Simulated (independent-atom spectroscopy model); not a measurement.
Peak areas are calculated for a homogeneous solid (computed cross sections, dipole angular factors, TPP-2M paths, tabulated binding energies of the elements, no chemical shifts). The TPP-2M gap parameter is set to 0, which shortens the paths if the solid is an insulator. At this photon energy non-dipole terms are ignored and TPP-2M is extrapolated. Listed are full shells bound by more than 14 eV, with kinetic energy above 150 eV and area above 1 % of the strongest (a doublet is listed only if both partners pass the cuts on binding and kinetic energy, and then whole if its stronger partner passes 1 %); Auger lines and the 2s levels of N, O and F are left out, and shallow levels are bands in real solids. Conditions: photon energy 5414.7 eV, 90° between source and analyser; density 4.557 g/cm³.

Question: Every element of the compound shows at least one peak. Which elements are present, and in what ratio?

```tsv
binding energy (eV)	relative intensity
20.0	3.4
27.0	2.3
36.0	1.5
69.0	1.9
70.0	1.3
142.6	14.8
182.0	16.6
189.0	9.0
257.0	19.1
271.0	14.9
286.0	8.1
378.6	8.0
1189.6	39.6
1221.9	29.1
1544.0	54.3
1550.0	100.0
1596.0	53.8
1688.0	28.4
1782.0	87.4
1881.0	23.5
```

In this model the signal per atom, relative to the largest, is 1.00 for the peak at 1544.0, 0.613 for the peak at 1550.0.

Answer: GdBr₃. Assignments: 20.0 Gd 5p, 27.0 Br 4s, 36.0 Gd 5s, 69.0 Br 3d5/2, 70.0 Br 3d3/2, 142.6 Gd 4d, 182.0 Br 3p3/2, 189.0 Br 3p1/2, 257.0 Br 3s, 271.0 Gd 4p3/2, 286.0 Gd 4p1/2, 378.6 Gd 4s, 1189.6 Gd 3d5/2, 1221.9 Gd 3d3/2, 1544.0 Gd 3p3/2, 1550.0 Br 2p3/2, 1596.0 Br 2p1/2, 1688.0 Gd 3p1/2, 1782.0 Br 2s, 1881.0 Gd 3s. Intensity over signal per atom gives Gd 54.3/1.00 ≈ 54, Br 100.0/0.613 ≈ 160, in the ratio 1 : 3.
